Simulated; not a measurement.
Be (bcc (W type)), relaxed with LDA (plane waves, PAW): a = b = c = 2.4611 Å, α = β = γ = 90.00°.

```
Quantity              Result
--------------------  ------
B₀ by P(V) fit (GPa)     133
K_Hill (GPa)             133
G_Hill (GPa)             116
Θ_D (K)                 1280
```

Task: The same phase is relaxed and computed with r²SCAN in the same code. What are the cell and these values now?

Result: a = 2.500 Å, b = 2.500 Å, c = 2.500 Å, α = 90.00°, β = 90.00°, γ = 90.00°.

* **B₀ by P(V) fit (GPa)**: 125
* **K_Hill (GPa)**: 125
* **G_Hill (GPa)**: 116
* **Θ_D (K)**: 1280

Not the usual ambient phase: Be, bcc (W type). All cells were relaxed under the symmetry of their starts (and spin orders); stability against distortions was not tested throughout.

Potentials: the earlier of the program's two PAW sets. The files were generated under PBE; for other functionals the program regenerates the frozen cores, and for LDA and PBEsol the local potential too.

The program is a plane-wave DFT code.
